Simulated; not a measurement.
How far is this BeF₂ from the hull?

Theory: DFT PBE, scalar-relativistic, plane waves, PAW. All cells share a 420 eV cutoff and Γ-centred k meshes spaced at most about 0.3 Å⁻¹ (2π included). No spin polarisation.

Formation energies are uncorrected and refer to the elements' standard structures at the same level (F₂ as a molecule).

Temperature and zero-point effects are left out.

The competitors are the elements and 1 reference phase of this chemical system (from databases or known types: BeF2), relaxed at the same level; other known phases may be missing.

The candidate was reached from: a relaxed cell, shaken at random and relaxed again.

```cif
data_structure
_symmetry_space_group_name_H-M 'P1'
_symmetry_Int_Tables_number 1
_cell_length_a 4.8570
_cell_length_b 4.8676
_cell_length_c 8.1029
_cell_angle_alpha 91.292
_cell_angle_beta 91.093
_cell_angle_gamma 119.072
_cell_volume 167.29
loop_
_atom_site_label
_atom_site_type_symbol
_atom_site_symmetry_multiplicity
_atom_site_Wyckoff_symbol
_atom_site_fract_x
_atom_site_fract_y
_atom_site_fract_z
_atom_site_occupancy
Be1 Be 1 a 0.31357 0.65019 0.06271 1
Be2 Be 1 a 0.68846 0.35151 0.56275 1
Be3 Be 1 a 0.35214 0.68418 0.43753 1
Be4 Be 1 a 0.64631 0.31376 0.93701 1
F1 F 1 a 0.28519 0.70732 0.25056 1
F2 F 1 a 0.98858 0.38963 0.98820 1
F3 F 1 a 0.41310 0.96202 0.97097 1
F4 F 1 a 0.56150 0.53668 0.03984 1
F5 F 1 a 0.47129 0.44056 0.45800 1
F6 F 1 a 0.61349 0.01100 0.50923 1
F7 F 1 a 0.04349 0.58360 0.53373 1
F8 F 1 a 0.62288 0.36953 0.74945 1
```

**Question.** Is it stable, and against what?

**Answer.** Too close to call. Its formation energy is -3.255 eV/atom. The lowest competing phase at this composition is this:

```tsv
phase	space group	source	share of atoms	ΔE_f (eV/atom)
BeF2	P3_121 (No. 152)	Materials Project	1.0000	-3.252
```

The candidate lies level with this phase within the noise. The candidate matches no cell in the subsets of the Crystallography Open Database and the Materials Project at hand.
